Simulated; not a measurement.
**Polymorphs of AlSiN**

Computed with DFT PBE, scalar-relativistic, plane waves, PAW. Settings: cutoff 420 eV, Γ-centred meshes spaced at most about 0.3 Å⁻¹, and about 0.25 Å⁻¹ or finer for metals (2π included), Gaussian smearing. No spin polarisation.

Energies over the elements count from the elements' standard structures at the same level (N₂ as a molecule), with no fitted energy shifts.

All energies are static (0 K, no zero-point motion). Larger cells and other orderings weren't all tried, so the list isn't exhaustive. No dispersion correction is applied, so the spacing and binding between layers, chains or molecules are poorly described (P4/mmm at 13.0 Å³/atom, P4/mmm at 17.7 Å³/atom, P-6m2 at 18.6 Å³/atom, P4/nmm), and this can change margins and order among such cells.

Invented guesses were relaxed alike, and ends that match in structure were merged. ΔE counts from the first row. Coordination counts N atoms around Al and Si (those within 1.25 times the shortest such distance or 1.15 times the sum of covalent radii, 1.27 where that leaves under three; a plus sign parts nearer from farther groups; the shortest distance is added where it exceeds 1.18 times the sum of covalent radii). The ends were matched against large subsets of the Crystallography Open Database and the Materials Project, so a missing match doesn't prove that a structure is unreported.

```
#                             reached from  type and space group  atoms  Å³/atom                      coordination  ΔE (meV/atom)  gap on mesh (eV)  in databases
1                       YCoC type (P4/mmm)      P4/mmm (No. 123)      3     13.0             Al 4, Si 2 from 2.7 Å              0              0.00      no match
2  PrIO type (P4/nmm), changed on relaxing      P4/mmm (No. 123)      3     17.7             Al 4, Si 8 from 4.3 Å             85              0.00      no match
3                      CeCuSi type (P-6m2)       P-6m2 (No. 187)      3     18.6             Al 3, Si 6 from 3.9 Å            135              0.00      no match
4                     TbFeSi type (P4/nmm)      P4/nmm (No. 129)      6     14.8           Al 1+4, Si 4 from 4.0 Å            226              0.00      no match
5                        TbCoC type (Pmmm)         Pmmm (No. 47)      3     16.4             Al 2, Si 8 from 3.2 Å            908              0.00      no match
6                      SmCuGe type (P-6m2)       P-6m2 (No. 187)      3     13.7  Al 6 from 2.8 Å, Si 6 from 2.8 Å           1697              0.00      no match
```

The lowest: Space group P4/mmm (No. 123), tetragonal, a = 2.689 Å, c = 5.408 Å. Al has 4 N at 1.90 Å; around Si lie 4 Si at 2.69 Å and 2 N at 2.70 Å; N has 4 Al at 1.90 Å, 4 N at 2.69 Å and 2 Si at 2.70 Å. Its energy over the elements is −0.13 eV/atom. A negative formation energy is needed for stability but isn't enough: competing phases decide. An observed structure of this formula, if there is one, may be missing.

```cif
data_structure
_symmetry_space_group_name_H-M 'P 1'
_symmetry_Int_Tables_number 1
_cell_length_a 2.6886
_cell_length_b 2.6886
_cell_length_c 5.4080
_cell_angle_alpha 90.000
_cell_angle_beta 90.000
_cell_angle_gamma 90.000
_cell_volume 39.09
loop_
_atom_site_label
_atom_site_type_symbol
_atom_site_fract_x
_atom_site_fract_y
_atom_site_fract_z
_atom_site_occupancy
Al1 Al 0.00000 0.00000 0.00000 1
Si1 Si 0.50000 0.50000 0.50000 1
N1 N 0.50000 0.50000 0.00000 1
```

The second: Space group P4/mmm (No. 123), tetragonal, a = 2.637 Å, c = 7.641 Å. Al is surrounded by 4 N at 1.86 Å; Si has 4 Si at 2.64 Å; N is surrounded by 4 Al at 1.86 Å. Counting N atoms around Al and Si, the first has Al 4, Si 2 from 2.7 Å and the second has Al 4, Si 8 from 4.3 Å. Cells relaxed within their symmetry can be saddle points.

```
CELL_PARAMETERS angstrom
2.63691 0.00000 0.00000
0.00000 2.63691 0.00000
0.00000 0.00000 7.64085
ATOMIC_POSITIONS crystal
Al 0.50000 0.50000 0.00000
Si 0.50000 0.50000 0.50000
N 0.00000 0.00000 0.00000
```

Some structure types and database cells were kept out of the candidates from the start, so a known form may be missing.
